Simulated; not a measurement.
Consider the following.

YIn:
```
CELL_PARAMETERS angstrom
      3.76787     0.00000     0.00000
      0.00000     3.76787     0.00000
      0.00000     0.00000     3.76787
ATOMIC_POSITIONS crystal
  Y  0.50000 0.50000 0.50000
  In 0.00000 0.00000 0.00000
```

This is the PBE-relaxed structure.

Problem. All from the unnamed program at the PBE level (PAW), unless another level is named. Estimate the formation energy from the elements (no fitted shifts).

Solution. -0.51 eV/atom.

Problem. Predict the gap with spin–orbit coupling.

Solution. none (metallic).

Space group Pm-3m (CsCl type). The workflow started from a Materials Project entry (that database holds measured and hypothetical structures alike); the Crystallography Open Database files this formula in space group No. 221, but the cells were not matched. Its standing as an ambient phase is unchecked. The PBE relaxation kept the symmetry of its start; phonons on a q-mesh show no instability. The run is not spin-polarised. The references are the lowest solids computed at this level, not always the standard phases. Spin–orbit coupling is left out wherever it is not named.

Potentials: the later of the program's two PAW sets.
